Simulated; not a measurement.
Cu:
```yaml
crystal:
  lattice:
    - [2.42955, 0.00000, 0.00000]
    - [-1.21478, 2.10405, 0.00000]
    - [0.00000, 0.00000, 26.00000]
  atoms:
    - { symbol: Cu, position: [0.00000, 0.00000, 0.50000] }
```
Free-standing layer in the xy plane with vacuum along z and no interaction between images.

Relaxed with PBE.

Q: All from DFT-PBE with PAW potentials, unless another level is named. Give the electronic character.

A: metallic.

Q: Predict the work function.

A: 4.88 eV.

Space group P6/mmm (flat triangular-type). The layer was typed in or built on a layer type; whether it exists free-standing was not checked. It is flat by the symmetry kept. The cell was relaxed with PBE under the symmetry of its start; whether a distortion lowers the energy is not shown. The run is not spin-polarised.

Potentials: the later of the program's two PAW sets.
